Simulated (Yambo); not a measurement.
Yambo run on SnS$_{2}$ (space group P6_3mc, No. 186). The wavefunctions are norm-conserving PBE (stringent potentials; Quantum ESPRESSO, 102 Ry, scalar-relativistic) ones on a 3×3×1 mesh (34 occupied bands); a = 3.6696 Å, b = 3.6696 Å, c = 11.6441 Å, α = 90.00°, β = 90.00°, γ = 120.00°.

Yambo input:

```
rim_cut
gw0
dyson
el_el_corr
HF_and_locXC
ppa
em1d
RandQpts= 1000000
RandGvec= 1 Ry
EXXRLvcs= 102 Ry
VXCRLvcs= 408 Ry
Chimod= "HARTREE"
% BndsRnXp
 9 | 219 |
%
NGsBlkXp= 12 Ry
% LongDrXp
 1.0 | 1.0 | 1.0 |
%
PPAPntXp= 27.2114 eV
% GbndRnge
 1 | 219 |
%
GTermKind= "BG"
DysSolver= "n"
ExtendOut
% QPkrange
 1 | 1 | 34 | 35 |
 2 | 2 | 35 | 35 |
%
```

k points by index: 1 = Γ, 2 = (0, 0.333, 0).

The o-*.qp file then holds:

```
#    K-point    Band    Eo [eV]    E [eV]    E-Eo [eV]    Vxc [eV]    Vnlxc [eV]    Sc|Eo [eV]    Sc|E [eV]    dSc/dw|Eo [eV]    Re(Z)    Im(Z)
#
    1    34    0.000000    -0.593973    -0.593973    -13.52601    -16.20929    1.912758    2.089309    -8.086836    0.770897    -0.001489
    1    35    1.715232    2.066699    0.351467    -13.12496    -9.071152    -3.612022    -3.702338    -6.990614    0.795606    -0.001340
    2    35    1.581547    1.909673    0.328125    -12.69523    -8.980499    -3.301993    -3.386607    -7.015155    0.795035    -0.001352
```
(The two width columns are left out.) Convergence of these settings isn't established.

Spin-orbit coupling is not included.

Geometry relaxed with PBE+D3(BJ).

This is not the ordinary phase of the substance; no match was found in the copy of COD used, and its stability was not checked.
